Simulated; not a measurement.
An input:

Input:
```yaml
crystal:
  lattice:
    - [0.0, 2.0340907802, 2.0340907802]
    - [2.0340907802, 0.0, 2.0340907802]
    - [2.0340907802, 2.0340907802, 0.0]
  atoms:
    - { symbol: Li, position: [0.0, 0.0, 0.0] }
    - { symbol: F, position: [0.5, 0.5, 0.5] }
kpoints:
  mp_grid: { grid: [12, 12, 12] }
  band_path:
    path:
      - [[0.0, 0.0, 0.0], [0.5, 0.0, 0.5], [0.625, 0.25, 0.625]]  # Γ-X-U
      - [[0.375, 0.375, 0.75], [0.0, 0.0, 0.0], [0.5, 0.5, 0.5], [0.5, 0.25, 0.75], [0.5, 0.0, 0.5]]  # K-Γ-L-W-X
      - [VBM, CBM]
    npoints: 18
basis: { xc_grid: 2 }
hamiltonian:
  xc: pbe
  pseudopotentials: { kind: paw }
scf:
  n_extra_bands: 8
  convergence: { dr2_threshold: 0.0000000001 }
  occupations: { method: fixed }
checkpoint: { write: static.run }
output:
  forces: true
  stress: true
  eigenvalues: true
  cutoff_correction: 700 eV
  dos:
    e_range: [-15.0, 12.0]
    de: 0.05
    nscf_kmesh: { grid: [18, 18, 18] }
    projected: { site_lists: { cell: [F, Li] } }
```

**Question.** How many symmetry operations and irreducible k-points will the run report?

**Answer.** 48 operations, 72 of 1728 k-points.

**Question.** With a cutoff of 420 eV, how many plane waves at Γ?

**Answer.** 331.

It took roughly 6 core-seconds on shared server cores.

Space group Fm-3m (rock salt). The cell was relaxed with PBE under the symmetry of its start.

Potentials: the later of the program's two PAW sets.

The program is a plane-wave DFT code.
